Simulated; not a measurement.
A run. Input:

Input:
```yaml
crystal:
  lattice:
    - [3.5824517145, 0.0, 0.0]
    - [-1.7912258573, 3.1024941926, 0.0]
    - [0.0, 0.0, 4.2486449113]
  atoms:
    - { symbol: Ti, position: [0.3333333333, 0.6666666667, 0.25] }
    - { symbol: Ti, position: [0.6666666667, 0.3333333333, 0.75] }
    - { symbol: C, position: [0.3333333333, 0.6666666667, 0.75] }
    - { symbol: C, position: [0.6666666667, 0.3333333333, 0.25] }
kpoints:
  mp_grid: { grid: [19, 19, 14] }
hamiltonian:
  xc: pbesol
  pseudopotentials: { paw: { folder: ./paw }, kind: paw }
scf:
  occupations: { method: fermi_dirac, width: 0.1 }
elastic: { mode: relaxed_ion, stencil: two_point, amplitude: 0.005, f_tol: 0.0005 }
```

Output (shortened):

```
Pseudopotential: Ti, paw, valence charge 12
Pseudopotential: C, paw, valence charge 4
Functional definition: PBEsol
Crystal: 4 atoms, lattice volume = 47.222 Å³
Basis set: ecut = 420 eV, 909 PW (Γ), exchange–correlation on 50×50×60 points (8 copies of the dense FFT grid, shifted against one another)
Bands: 20, of which v1, the nominal top of the filled ones, is band 16 counted from 1 (15 counted from 0)
Symmetry: 24 space group operations
Space group: P63/mmc (ITA 194), of the structure as read, at distance tolerance 3.6e-5 Å
k-points: 320 of 5054
SCF 1 converged in 12 iterations: F = -5443.656426 eV  dr2 = 1.96e-14
Crystal: 4 atoms, lattice volume = 46.986 Å³
Symmetry: 8 space group operations
k-points: 800 of 5054
SCF 2 converged in 11 iterations: F = -5443.655168 eV  dr2 = 3.87e-14
relax step   1: F+E_penalty+E_count = -5443.65516822 eV  Δ(F+E_penalty+E_count) = +0.000e0 eV  max|allowed force component| = 5.695e-2 eV/Å  Δτ_max = 0.0000 Å  (11 SCF iters, accepted)
Crystal: 4 atoms, lattice volume = 46.986 Å³
SCF 3 converged in 9 iterations: F = -5443.655311 eV  dr2 = 1.77e-15
relax step   2: F+E_penalty+E_count = -5443.65531089 eV  Δ(F+E_penalty+E_count) = -1.427e-4 eV  max|allowed force component| = 3.396e-2 eV/Å  Δτ_max = 0.0018 Å  (9 SCF iters, accepted)
Crystal: 4 atoms, lattice volume = 46.986 Å³
SCF 4 converged in 9 iterations: F = -5443.655394 eV  dr2 = 1.29e-14
relax step   3: F+E_penalty+E_count = -5443.65539412 eV  Δ(F+E_penalty+E_count) = -8.323e-5 eV  max|allowed force component| = 2.551e-3 eV/Å  Δτ_max = 0.0020 Å  (9 SCF iters, accepted)
Crystal: 4 atoms, lattice volume = 46.986 Å³
SCF 5 converged in 7 iterations: F = -5443.655395 eV  dr2 = 5.56e-14
relax step   4: F+E_penalty+E_count = -5443.65539463 eV  Δ(F+E_penalty+E_count) = -5.068e-7 eV  max|allowed force component| = 9.224e-6 eV/Å  Δτ_max = 0.0002 Å  (7 SCF iters, accepted)
Crystal: 4 atoms, lattice volume = 46.986 Å³
SCF 6 converged in 14 iterations: F = -5443.655395 eV  dr2 = 4.29e-18
Crystal: 4 atoms, lattice volume = 47.458 Å³
Basis set: ecut = 420 eV, 911 PW (Γ), exchange–correlation on 50×50×60 points (8 copies of the dense FFT grid, shifted against one another)
SCF 7 converged in 11 iterations: F = -5443.655271 eV  dr2 = 3.48e-14
relax step   1: F+E_penalty+E_count = -5443.65527135 eV  Δ(F+E_penalty+E_count) = +0.000e0 eV  max|allowed force component| = 5.416e-2 eV/Å  Δτ_max = 0.0000 Å  (11 SCF iters, accepted)
Crystal: 4 atoms, lattice volume = 47.458 Å³
SCF 8 converged in 9 iterations: F = -5443.655483 eV  dr2 = 2.26e-14
relax step   2: F+E_penalty+E_count = -5443.65548254 eV  Δ(F+E_penalty+E_count) = -2.112e-4 eV  max|allowed force component| = 2.811e-3 eV/Å  Δτ_max = 0.0022 Å  (9 SCF iters, accepted)
Crystal: 4 atoms, lattice volume = 47.458 Å³
SCF 9 converged in 7 iterations: F = -5443.655483 eV  dr2 = 8.48e-14
relax step   3: F+E_penalty+E_count = -5443.65548315 eV  Δ(F+E_penalty+E_count) = -6.099e-7 eV  max|allowed force component| = 1.598e-5 eV/Å  Δτ_max = 0.0001 Å  (7 SCF iters, accepted)
Crystal: 4 atoms, lattice volume = 47.458 Å³
SCF 10 converged in 13 iterations: F = -5443.655483 eV  dr2 = 2.08e-17
Crystal: 4 atoms, lattice volume = 46.986 Å³
SCF 11 converged in 10 iterations: F = -5443.654312 eV  dr2 = 3.34e-14
Crystal: 4 atoms, lattice volume = 47.458 Å³
Basis set: ecut = 420 eV, 921 PW (Γ), exchange–correlation on 50×50×60 points (8 copies of the dense FFT grid, shifted against one another)
SCF 12 converged in 8 iterations: F = -5443.654452 eV  dr2 = 7.27e-15
Crystal: 4 atoms, lattice volume = 47.221 Å³
Symmetry: 4 space group operations
k-points: 1340 of 5054
SCF 13 converged in 9 iterations: F = -5443.655886 eV  dr2 = 6.15e-14
relax step   1: F+E_penalty+E_count = -5443.65588564 eV  Δ(F+E_penalty+E_count) = +0.000e0 eV  max|allowed force component| = 4.018e-4 eV/Å  Δτ_max = 0.0000 Å  (9 SCF iters, accepted)
Crystal: 4 atoms, lattice volume = 47.221 Å³
SCF 14 converged in 13 iterations: F = -5443.655886 eV  dr2 = 4.76e-19
Crystal: 4 atoms, lattice volume = 47.221 Å³
SCF 15 converged in 9 iterations: F = -5443.655886 eV  dr2 = 6.00e-14
relax step   1: F+E_penalty+E_count = -5443.65588564 eV  Δ(F+E_penalty+E_count) = +0.000e0 eV  max|allowed force component| = 4.018e-4 eV/Å  Δτ_max = 0.0000 Å  (9 SCF iters, accepted)
Crystal: 4 atoms, lattice volume = 47.221 Å³
SCF 16 converged in 13 iterations: F = -5443.655886 eV  dr2 = 1.55e-18
SCF converged after 12 iterations
Free energy (F): -5443.656426 eV
Harris-Foulkes:  -5443.656426 eV  (|F-HF|=9.09e-13)
Internal energy: -5443.640304 eV  (E = F + TS)
E sigma→0 (E₀):  -5443.648365 eV
Entropy (-TS):   -0.016122 eV (-4.030 meV/atom)
Fermi energy:    11.717705 eV
--- Per-component energies (eV) ---
  E_band       = -304.973491
  E_kinetic    = 732.684541
  E_local      = -2049.596704  (includes V_loc(G=0)·N_el)
  E_nonlocal   = 169.706573
  E_hartree    = 804.955308
  E_xc         = -325.605930
  E_vxc        = -407.859285  (∫ρ·V_xc dr)
  E_paw        = -2224.762735  (= ΣΔE_a)
  E_vpaw       = -359.819082  (= ΣTr[D̂ρ^β])
  E_aug_tail   = -0.000143  (compensation charges beyond the density's cutoff)
  E_ewald      = -2551.342183
  E_core_change = 0.320970  (= ΣΔE_core)
  E_smearing   = -0.016122  (= −TS)
  E_closure    = 0.000000  (closes the sum)
  Σ components = -5443.656426   (vs F -5443.656426, Δ=0.00e0)
--- Forces (eV/Å), atoms counted from 1 ---
  atom   1  Ti     0.00000000     0.00000000     0.00000000
  atom   2  Ti     0.00000000     0.00000000     0.00000000
  atom   3  C      0.00000000     0.00000000     0.00000000
  atom   4  C      0.00000000     0.00000000     0.00000000
  max |Σ_I F_I| component: 1.85e-17 eV/Å
--- Stress (GPa, compression-positive) ---
        0.025227       0.000000       0.000000
        0.000000       0.025227       0.000000
        0.000000       0.000000       0.022182
  P = ⅓ Tr σ = 0.0242 GPa (0.242 kbar)
--- Band table (eV; the first three rows and the last of 320) ---
  k-point 0: bands = ["-44.3516", "-44.2395", "-20.8555", "-20.8096", "-20.8096", "-20.6387", "-20.6387", "-20.3814", "0.3266", "2.4330", "9.1189", "9.1189", "9.1975", "9.1975", "9.3181", "12.5013", "12.5013", "13.6135", "13.8904", "14.8271"]
  k-point 1: bands = ["-44.3502", "-44.2409", "-20.8501", "-20.8074", "-20.8074", "-20.6408", "-20.6408", "-20.3880", "0.3679", "2.4396", "9.0987", "9.0987", "9.1654", "9.1654", "9.2389", "12.5762", "12.5762", "12.9436", "14.4568", "14.8486"]
  k-point 2: bands = ["-44.3461", "-44.2451", "-20.8342", "-20.8011", "-20.8011", "-20.6471", "-20.6471", "-20.4073", "0.4899", "2.4532", "9.0321", "9.0426", "9.0426", "9.0815", "9.0815", "12.1089", "12.7859", "12.7859", "14.9019", "14.9019"]
  k-point 319: bands = ["-44.2875", "-44.2875", "-20.9503", "-20.9503", "-20.7840", "-20.7840", "-20.4657", "-20.4657", "3.0760", "3.0760", "7.5780", "7.5780", "9.1367", "9.1367", "10.0466", "10.0466", "12.7137", "12.7137", "15.0791", "15.0791"]
--- Elastic constants: 3 strain directions × 2 members + reference (group order 24) ---
  dense FFT box of the reference and of every strained cell: 25×25×30
  strains applied: 11, 33, 23; error gains …
  C = ∂σ_k/∂η_j (tension-positive GPa; Voigt order 11 22 33 23 13 12):
       268.899    216.657     90.844      0.000      0.000      0.000
       216.657    268.899     90.844      0.000      0.000      0.000
        90.840     90.840    555.750      0.000      0.000      0.000
         0.000      0.000      0.000    146.926      0.000      0.000
         0.000      0.000      0.000      0.000    146.926      0.000
         0.000      0.000      0.000      0.000      0.000     26.121
  reference stress σ⁰ (GPa):     -0.025     -0.025     -0.022      0.000      0.000      0.000
  moduli (Voigt/Reuss/Hill, GPa): K = 210.03/205.35/207.69   G = 110.34/52.55/81.44   E = 216.09   ν = 0.327
  mechanically stable: yes (min eigenvalue of sym C = 26.12 GPa)
  strain η (Voigt 11):  stress-route row diagonal C_11 = 268.90 GPa, energy-path curvature d²(F+E_count+ΔE)/dδ²/Ω₀ = 268.89 GPa
         δ    σ_11 (GPa)             F (eV)   n_scf  n_hpsi   n_pw
    -5.000e-3      -1.3842       -5443.6553946      14  352128    934   relax 4 steps, max|allowed force component| 9.22e-6 eV/Å
     5.000e-3       1.3048       -5443.6554832      13  336469    947   relax 3 steps, max|allowed force component| 1.60e-5 eV/Å
  strain η (Voigt 33):  stress-route row diagonal C_33 = 555.75 GPa, energy-path curvature d²(F+E_count+ΔE)/dδ²/Ω₀ = 555.65 GPa
         δ    σ_33 (GPa)             F (eV)   n_scf  n_hpsi   n_pw
    -5.000e-3      -2.8762       -5443.6543119      10  133463    932   relax 0 steps, max|allowed force component| 9.25e-17 eV/Å
     5.000e-3       2.6813       -5443.6544518       8  111274    948   relax 0 steps, max|allowed force component| 8.33e-17 eV/Å
  strain η (Voigt 23):  stress-route row diagonal C_44 = 146.93 GPa, energy-path curvature d²(F+E_count+ΔE)/dδ²/Ω₀ = 146.94 GPa
         δ    σ_23 (GPa)             F (eV)   n_scf  n_hpsi   n_pw
    -5.000e-3      -0.7346       -5443.6558856      13  569379    939   relax 1 steps, max|allowed force component| 4.02e-4 eV/Å
     5.000e-3       0.7346       -5443.6558856      13  571228    939   relax 1 steps, max|allowed force component| 4.02e-4 eV/Å
```

Cost: very roughly 23 core-minutes on shared cores.

Space group P6_3/mmc. The start of the workflow was typed in or built on a structure type; neither database checked (COD, Materials Project) lists it. It is not the phase usual at ambient conditions (space group No. 225). The PBEsol relaxation kept the symmetry of its start; the elastic constants show it stable against small uniform strains, but its phonon stability is not shown here. The run is not spin-polarised. The volume moved by -18 % from the start of the relaxation. As this level gives no gap, shear constants depend on the k-mesh and smearing (Fermi–Dirac, 0.1 eV here).

Potentials: the earlier of the program's two PAW sets. The files were generated under PBE; for other functionals the program regenerates the frozen cores, and for LDA and PBEsol the local potential too.

The program is a plane-wave DFT code.
